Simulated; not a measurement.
PbBrF: vacancy hop by nudged elastic band

Run with:

```bash
dft run input.yaml --threads 4 --pin off --max-ram 8192MiB --backend cpu --events-out ev --progress --plain --runs-dir out
```

input.yaml:

```yaml
crystal:
  lattice:
    - [8.482734, 0.0, 0.0]
    - [0.0, 8.482734, 0.0]
    - [0.0, 0.0, 7.70143]
  atoms:
    - { symbol: Pb, position: [-0.00081199, 0.2517124, 0.18937454] }
    - { symbol: Pb, position: [0.25134497, 0.00223512, 0.80687084] }
    - { symbol: Br, position: [0.2523467, -0.0035712, 0.35164606] }
    - { symbol: F, position: [0.2533944, 0.24593936, -7.828e-05] }
    - { symbol: F, position: [-0.00540028, 0.00211283, -0.00149142] }
    - { symbol: Pb, position: [-0.00271563, 0.75208021, 0.19762006] }
    - { symbol: Pb, position: [0.247082, 0.49817679, 0.80379424] }
    - { symbol: Br, position: [0.00134112, 0.74848175, 0.65322169] }
    - { symbol: Br, position: [0.24994855, 0.50050117, 0.34738991] }
    - { symbol: F, position: [0.25036015, 0.74919307, -0.00155281] }
    - { symbol: F, position: [-0.00125642, 0.49946071, -0.00440192] }
    - { symbol: Pb, position: [0.50497088, 0.25133257, 0.19138992] }
    - { symbol: Pb, position: [0.74607111, 0.0022608, 0.80645359] }
    - { symbol: Br, position: [0.50061895, 0.24817173, 0.65015476] }
    - { symbol: Br, position: [0.74720892, 0.00315651, 0.35105909] }
    - { symbol: F, position: [0.752353, 0.25375417, 0.0029345] }
    - { symbol: F, position: [0.50508711, -0.00139825, 0.0008838] }
    - { symbol: Pb, position: [0.49597109, 0.74771745, 0.19971196] }
    - { symbol: Pb, position: [0.74981588, 0.50433399, 0.80192084] }
    - { symbol: Br, position: [0.50152806, 0.75155355, 0.64874138] }
    - { symbol: Br, position: [0.75250902, 0.50295475, 0.35016243] }
    - { symbol: F, position: [0.74891979, 0.75102457, 0.0036584] }
    - { symbol: F, position: [0.50187742, 0.49811083, 0.00048358] }
kpoints:
  mp_grid: { grid: [2, 2, 2] }
magnetization:
  spin_polarized: false
scf:
  occupations: { method: cold, width: 0.15 }
hamiltonian:
  pseudopotentials: { kind: paw }
  xc: pbe
basis:
  ecutwfc: 420
neb:
  images: 3
  relax_end_points: true
  climbing: true
  f_tol: 0.05
  max_iterations: 40
  order_check: false
  final_atoms:
    - { symbol: Pb, position: [-0.00081199, 0.2517124, 0.18937454] }
    - { symbol: Pb, position: [0.25134497, 0.00223512, 0.80687084] }
    - { symbol: Br, position: [0.2523467, -0.0035712, 0.35164606] }
    - { symbol: F, position: [0.2533944, 0.24593936, -7.828e-05] }
    - { symbol: F, position: [-0.00540028, 0.00211283, -0.00149142] }
    - { symbol: Pb, position: [-0.00271563, 0.75208021, 0.19762006] }
    - { symbol: Pb, position: [0.247082, 0.49817679, 0.80379424] }
    - { symbol: Br, position: [0.00134112, 0.74848175, 0.65322169] }
    - { symbol: Br, position: [0.00270271, 0.25048832, 0.64677231] }
    - { symbol: F, position: [0.25036015, 0.74919307, -0.00155281] }
    - { symbol: F, position: [-0.00125642, 0.49946071, -0.00440192] }
    - { symbol: Pb, position: [0.50497088, 0.25133257, 0.19138992] }
    - { symbol: Pb, position: [0.74607111, 0.0022608, 0.80645359] }
    - { symbol: Br, position: [0.50061895, 0.24817173, 0.65015476] }
    - { symbol: Br, position: [0.74720892, 0.00315651, 0.35105909] }
    - { symbol: F, position: [0.752353, 0.25375417, 0.0029345] }
    - { symbol: F, position: [0.50508711, -0.00139825, 0.0008838] }
    - { symbol: Pb, position: [0.49597109, 0.74771745, 0.19971196] }
    - { symbol: Pb, position: [0.74981588, 0.50433399, 0.80192084] }
    - { symbol: Br, position: [0.50152806, 0.75155355, 0.64874138] }
    - { symbol: Br, position: [0.75250902, 0.50295475, 0.35016243] }
    - { symbol: F, position: [0.74891979, 0.75102457, 0.0036584] }
    - { symbol: F, position: [0.50187742, 0.49811083, 0.00048358] }
```

Origin of the cell: a database entry, scaled a little.

The cell is 2×2×1 cells of PbBrF with one Br taken out; atom 9 (Br) hops into the empty site, 3.77 Å away before the end points are relaxed. All atoms were shaken by about 0.02 Å first.

Output (shortened):

```
Warning: neb: disabling space-group detection — the band's intermediate images generally break the endpoint symmetry, so no spatial operation reduces the k-mesh or symmetrises the density, ex […]
Pseudopotentials: kind: paw
Pseudopotential: Pb, paw, valence charge 14, recommended cutoff 420 eV (normal), Pb.paw
Pseudopotential: Br, paw, valence charge 7, recommended cutoff 420 eV (normal), Br.paw
Pseudopotential: F, paw, valence charge 7, recommended cutoff 420 eV (normal), F.paw
Functional definition: PBE
  exchange = pbe_x(kappa = kappa, mu = beta*pi^2/3)
  correlation = pbe_c(beta = beta)
parallel-image band execution: 3 concurrent image workers
NEB image 0
Crystal: 23 atoms, lattice volume = 554.170 Å³
Basis set: ecut = 420 eV, 10833 PW (Γ), exchange–correlation on 120×120×108 points (8 copies of the dense FFT grid, shifted against one another)
[… 9 lines left out …]
Initial density: superposition of atomic densities (neutral atoms: chi_scale 0, normalization atom), corrected by the library's trained network
Functional: x = pbe(κ = 0.804, μ = 0.219515), c = pbe(β = 0.066725)
SCF iter   1: F=—  HF=-121215.247238 eV  Δρ=3.03e-3  dr2=2.12e-1
SCF iter   2: F=—  HF=-121215.205771 eV  S|Δr|=    0.00e0  Δρ=2.52e-3  dr2=4.99e-2  defer=4
SCF iter   3: F=—  HF=-121215.214470 eV  S|Δr|=    0.00e0  Δρ=2.04e-3  dr2=3.73e-2  defer=4
[… 5 lines left out …]
SCF iter   9: F=—  HF=-121215.209564 eV  S|Δr|=    0.00e0  Δρ=1.14e-5  dr2=1.68e-6
SCF iter  10: F=—  HF=-121215.209564 eV  S|Δr|=    0.00e0  Δρ=5.21e-6  dr2=2.72e-7
SCF iter  11: F=-121215.209564 eV  HF=-121215.209564 eV  S|Δr|=    0.00e0  Δρ=2.31e-6  dr2=5.34e-8
NEB iter   1: max|band force component| = 3.028e-1 eV/Å  barrier→ = 0.7720 eV  barrier← = 0.7720 eV  CI = image 2  Δτ_max = 0.1458 Å  (59 SCF iters)
NEB iter   2: max|band force component| = 2.356e-1 eV/Å  barrier→ = 0.7074 eV  barrier← = 0.7074 eV  CI = image 2  Δτ_max = 0.0702 Å  (29 SCF iters)
NEB iter   3: max|band force component| = 6.117e-2 eV/Å  barrier→ = 0.6322 eV  barrier← = 0.6322 eV  CI = image 2  Δτ_max = 0.0111 Å  (26 SCF iters)
NEB iter   4: max|band force component| = 4.068e-2 eV/Å  barrier→ = 0.6295 eV  barrier← = 0.6294 eV  CI = image 2  Δτ_max = 0.0142 Å  (21 SCF iters)
NEB iter   5: max|band force component| = 4.818e-2 eV/Å  barrier→ = 0.6272 eV  barrier← = 0.6272 eV  CI = image 2  Δτ_max = 0.0000 Å  (7 SCF iters)
--- NEB band (5 images, 5 band iterations, 142 SCF iterations, 91 more in tests of the images' electronic states and relaxations of end points) ---
  forward barrier  = 0.627220 eV
  backward barrier = 0.627200 eV
  lagrangian_above_aufbau_ev (what the smearing adds, to first order; not taken off the barriers): saddle image -0.012492 eV, end points +0.003167 and +0.003140 eV
  climbing image's point = of an order that was not read
  energies are F+E_penalty+E_count in eV, relative to image 0
  image     s (Å)  Δ vs image 0  max|band force component| (eV/Å)
      0    0.0000      0.000000                                 —
      1    0.9181      0.329215                          4.818e-2
  *   2    1.8404      0.627220                          3.050e-2
      3    2.7627      0.329247                          4.688e-2
      4    3.6808      0.000020                                 —
```

The converged band:

| image | path over all atoms (Å) | ΔF (eV) | Br x | y | z (Å) |
| --- | --- | --- | --- | --- | --- |
| 0 | 0.00 | 0.000 | 2.08 | 4.21 | 2.73 |
| 1 | 0.92 | 0.329 | 1.56 | 3.68 | 3.26 |
| 2 | 1.84 | 0.627 | 1.06 | 3.18 | 3.85 |
| 3 | 2.76 | 0.329 | 0.56 | 2.68 | 4.44 |
| 4 | 3.68 | 0.000 | 0.04 | 2.16 | 4.97 |

Highest image (2), forces in eV/Å:

```xyz
23
Lattice="8.483 0.000 0.000 0.000 8.483 0.000 0.000 0.000 7.701" Properties=species:S:1:pos:R:3:forces:R:3 pbc="T T T" image=2
Pb   -0.050    2.073    1.349    0.000    0.000    0.030
Pb    2.183   -0.030    6.234    0.004   -0.004   -0.014
Br    2.122   -0.074    2.673    0.002    0.007    0.000
F     2.112    2.135    0.000   -0.004    0.004    0.000
F    -0.001   -0.020   -0.088    0.007   -0.005    0.003
Pb   -0.059    6.399    1.467   -0.003    0.004    0.015
Pb    2.173    4.296    6.352    0.000    0.000   -0.030
Br    0.001    6.442    5.028   -0.002   -0.007    0.000
Br    1.062    3.184    3.851    0.000    0.000    0.000
F     2.125    6.389    0.088   -0.007    0.005   -0.003
F     0.012    4.234    0.000    0.003   -0.004    0.000
Pb    4.276    2.064    1.467    0.004   -0.004    0.015
Pb    6.313   -0.047    6.179   -0.015   -0.015   -0.023
Br    4.320    2.124    5.028   -0.007   -0.002    0.000
Br    6.384    0.024    2.688   -0.003   -0.003    0.006
F     6.340    2.122   -0.088   -0.005    0.007    0.003
F     4.243    0.003    0.000   -0.009    0.008    0.000
Pb    4.294    6.416    1.522    0.015    0.015    0.023
Pb    6.330    4.305    6.234   -0.004    0.004   -0.014
Br    4.223    6.345    5.013    0.003    0.003   -0.006
Br    6.286    4.245    2.673    0.007    0.002    0.000
F     6.364    6.366    0.000    0.008   -0.009    0.000
F     4.266    4.247    0.088    0.005   -0.007   -0.003
```

Barrier of this path: 0.63 eV forwards, 0.63 eV backwards, after 5 band iterations.

Caveats: no moments, though an odd count or open d shells may carry them; no spin-orbit coupling, though heavy elements are present; the k mesh is coarse if the cell is a metal; a small cell with a neutral vacancy and no spin, whose shape can make like sites unlike; the cell is held at a rescaled volume, and strain moves barriers; the hop was drawn among near neighbours and need not be the easiest path; few images and a loose tolerance, and neither the top nor the ends were tested for their order.

Time: 300 s of wall time on 4 CPU thread(s) of a shared host, from the program's own first density.
